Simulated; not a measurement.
Level of theory: DFT, PBEsol, scalar-relativistic, collinear spin; plane waves to 600 eV with PAW datasets, Γ-centred 8×8×8 mesh, 0.05 eV Gaussian smearing. The datasets are the program's generated set soft_2.

A crystal of composition XCrGe, relaxed at this level of theory, gives this pattern between 10° and 80°.

Cu Kα1 powder pattern (kinematic, no thermal factors).
| 2θ (°) | relative intensity |
| --- | --- |
| 19.92 | 4 |
| 23.45 | 29 |
| 30.95 | 100 |
| 40.47 | 12 |
| 41.21 | 35 |
| 46.18 | 4 |
| 47.30 | 10 |
| 47.96 | 5 |
| 52.42 | 23 |
| 59.14 | 24 |
| 64.50 | 4 |
| 65.04 | 4 |
| 67.72 | 11 |
| 68.77 | 21 |
| 75.12 | 6 |
| 77.65 | 1 |
| 78.64 | 1 |
| 79.47 | 5 |

Task: Which lattice and cell does the pattern come from?

Result: Hexagonal, space group P-6m2 (No. 187), a = 4.377 Å, b = 4.377 Å, c = 4.454 Å, α = 90.00°, β = 90.00°, γ = 120.00°. The line positions fix the lattice at most, not the space group, and lines under 1 % of the strongest aren't listed; this is the group of the computed cell.

A compound XCrGe has these computed properties.

```
Band gap                                              : zero (metallic)
Density of states at the Fermi level                  : 0.70 states/(eV·atom)
Magnetic state                                        : ferromagnetic (the only order tried)
Site spin moments                                     : Cr 3.11; Ge -0.08 μB
Spin moment of the cell                               : 3.44 μB
f electrons (orthogonalised atomic orbitals)          : X 0.44
Formation energy from the elements (0 K, uncorrected) : -0.14 eV/atom
```

Sites: X on 1a, Cr on 1f, Ge on 1d.

Task: Which element is X?
A. Fr
B. Pa
C. Ra
D. Ac

Result: D. X is Ac, so the compound is AcCrGe.

The start was a prototype's sites filled with these elements, not a measured cell.

Spin–orbit coupling, which matters for such heavy elements, is left out. Site moments are of spin, integrated over atomic spheres. Only parallel moments were tried, so the real magnetic order may be another.

Cost: the run behind this (3 atoms in its input, 3 SCF iterations) took 1.9 min (wall time) on 4 threads of Arm Neoverse N1, with a peak memory of 1.2 GiB. Command: `dft run input.yaml --threads 4 --pin off --max-ram 4096MiB --backend cpu --events-out ev --progress --plain --runs-dir out`. The host was shared, so the time is rough. The program was a development build.
